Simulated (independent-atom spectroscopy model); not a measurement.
# Microprobe k-ratios of MnSe

Material: MnSe, density 4.511 g/cm³ (from a cell in the Crystallography Open Database). Simulated microprobe data: single-scattering Monte Carlo (8000 tracks, Dirac elastic cross sections, Joy-Luo stopping), k-ratios against notional pure-element standards, absorption on the way out, no fluorescence or Coster-Kronig feeding. H to Be give no line.

Beam 15 keV at normal incidence, take-off angle 40°.

| line | mass share (%) | k-ratio | k / mass fraction | escaping fraction | mean depth (nm) |
| --- | --- | --- | --- | --- | --- |
| Mn Kα | 41.0 | 0.424 | 1.03 | 0.97 | 310 |
| Se Lα | 59.0 | 0.446 | 0.76 | 0.58 | 410 |

Run: 0.75 s of CPU time on 1 thread of Intel(R) Xeon(R) Processor @ 2.60GHz (shared host), peak memory 0.87 GiB. The time includes the standards where they had not yet been cached.
